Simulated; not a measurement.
Input:

TiSe2:
```yaml
crystal:
  lattice:
    - [3.54158, 0.00000, 0.00000]
    - [-1.77079, 3.06710, 0.00000]
    - [0.00000, 0.00000, 6.71238]
  atoms:
    - { symbol: Ti, position: [0.00000, 0.00000, 0.00000] }
    - { symbol: Se, position: [0.33333, 0.66667, 0.23050] }
    - { symbol: Se, position: [0.66667, 0.33333, 0.76950] }
```

This is the PBE-relaxed structure.

Question: All from the unnamed program at the PBE level (PAW), unless another level is named. Predict the electronic character.

Answer: metallic (no gap).

Question: Next, the density of states at the Fermi level?

Answer: 0.29 states/eV per atom (mean over ±0.08 eV).

Question: And the formation energy from the elements (no fitted shifts)?

Answer: -1.12 eV/atom.

Space group P-3m1 (CdI2 type). The PBE relaxation kept the symmetry of its start. The run is not spin-polarised. A crystal of weakly bound layers computed without a dispersion correction: the cell and the soft elastic constants depend strongly on that. The references are the lowest solids computed at this level, not always the standard phases. Scalar-relativistic: spin–orbit coupling is off unless named, which matters more the heavier the elements.

Potentials: the earlier of the program's two PAW sets.
